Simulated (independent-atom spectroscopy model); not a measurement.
**Microprobe k-ratios of DyNi₂Ge₂**

Material: DyNi₂Ge₂, density 8.947 g/cm³ (from a DFT-relaxed cell). k-ratios are calculated against notional pure-element standards by Monte Carlo with 8000 tracks; absorption is included, secondary fluorescence is not, and H to Be give no line.

Beam 25 keV at normal incidence, take-off angle 40°.

```tsv
line	mass share (%)	k-ratio	k / mass fraction	escaping fraction	mean depth (nm)
Dy Lα	38.2	0.357	0.93	0.93	390
Ni Kα	27.6	0.299	1.08	0.95	380
Ge Lα	34.2	0.172	0.50	0.24	480
```

Run: 0.92 s of CPU time on 1 thread of Intel(R) Xeon(R) Processor @ 2.60GHz (shared host), peak memory 0.87 GiB. The time includes the standards where they had not yet been cached.
